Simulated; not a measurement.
Na2Sn3Au: 119Sn Mössbauer parameters

Cell: a computed structure from the Materials Project (it need not be an observed phase), taken as it stands.

Space group P6_3/mmc (No. 194); a = 9.6742, c = 7.5496 Å, γ = 120.00°.

```
site  Wyckoff  site symmetry       x       y       z
 Na1       6h            mm2  0.0650  0.5325  0.7500
 Na7       2b           -6m2  0.0000  0.0000  0.2500
  Sn      12k            .m.  0.8289  0.6579  0.5533
  Au       4f            3m.  0.6667  0.3333  0.9627
```

One atom of each set is listed.

Method: Kohn–Sham DFT, r2SCAN, plane waves and PAW, scalar-relativistic, 500 eV cutoff, Γ-centred 4×4×5 k-points, Fermi–Dirac smearing 0.05 eV.

Isomer shifts (against SnO₂) follow from the electron density at the nucleus, δ = α(ρ − ρ₀), with α = 0.093 mm s⁻¹ a₀³ and ρ₀ = 183072.84 a₀⁻³ from a line fitted to 8 measured compounds at this level of theory (rms miss 0.14 mm/s). ΔE_Q = ½eQV_zz(1 + η²/3)^½ with Q = -0.132 b for the 23.9 keV state.

Problem. Where do the absorption lines lie?

Solution. Sn (12 atoms a cell): δ = 2.11, |ΔE_Q| = 0.81 mm/s, a doublet at 1.70 and 2.51 mm/s.

With no gap above 0.1 eV, as in a metal, the gradients can converge slowly in k. Without spin–orbit coupling the gradients at and beside Au can be off by some per cent, at some sites by more. With these PAW files V_zz is typically within 2 to 3 % of all-electron values, but misses above 10 % occur on Sn.

The run took 5.2 min of wall time (5.2 min of CPU time) and 2.6 GiB at its peak, on 1 thread of Arm Neoverse V1 (aarch64; 8 cores open to the job, memory cap 3.0 GiB, no GPU), a shared host with a load of 0.5 a core.
